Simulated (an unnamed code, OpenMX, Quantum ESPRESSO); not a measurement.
# One calculation of Al4Ni3, 3 ways

```
CELL_PARAMETERS angstrom
2.88100 0.00000 0.00000
0.00000 2.88100 0.00000
0.00000 0.00000 23.64300
ATOMIC_POSITIONS crystal
Al 0.00000 0.00000 0.31722
Ni 0.50000 0.50000 0.37815
Al 0.00000 0.00000 0.43907
Ni 0.50000 0.50000 0.50000
Al 0.00000 0.00000 0.56093
Ni 0.50000 0.50000 0.62185
Al 0.00000 0.00000 0.68278
```

Alike in all runs: functional PBE; k mesh 9 × 9 × 1; occupations fermi-dirac, width 0.05 eV; collinear spin, ferromagnetic start; no spin-orbit coupling.

```tsv
program and potentials	plane-wave cutoff (eV)	notes	net moment per atom (μB)	largest force (eV/Å)
unnamed code, unnamed-code PAW	420	-	0.00	0.299
Quantum ESPRESSO, PseudoDojo 0.4.1 SR PBE standard	1333	-	0.00	0.284
OpenMX, OpenMX 2013 PBE set, Al7.0-s2p2d1, Ni6.0H-s3p2d2, grid cutoff 500 Ry	-	atomic basis	0.00	0.246
```

Force on atom 2 (Ni), eV/Å:

```json
{"program and potentials": "unnamed code, unnamed-code PAW", "x": "0.000", "y": "0.000", "z": "-0.299"}
{"program and potentials": "Quantum ESPRESSO, PseudoDojo 0.4.1 SR PBE standard", "x": "0.000", "y": "0.000", "z": "-0.284"}
{"program and potentials": "OpenMX, OpenMX 2013 PBE set, Al7.0-s2p2d1, Ni6.0H-s3p2d2, grid cutoff 500 Ry", "x": "0.000", "y": "0.000", "z": "-0.246"}
```

All agree on the net moment per atom. The state is the one that the start led to, which needn't be the lowest. Rows in atomic bases carry the error of their basis and grid, which can be large.

The functional is the same throughout but for its coding, so the spread measures potentials, basis and numerics; runs on potential files found faulty are left out.

Wall time: PBE single point in the unnamed code (7 atoms), 18 s on 4 threads of Arm Neoverse V1. Time covers all that its run computed. The hosts were shared, so times are rough. The unnamed code was a development build. The version of Quantum ESPRESSO was 7.5.
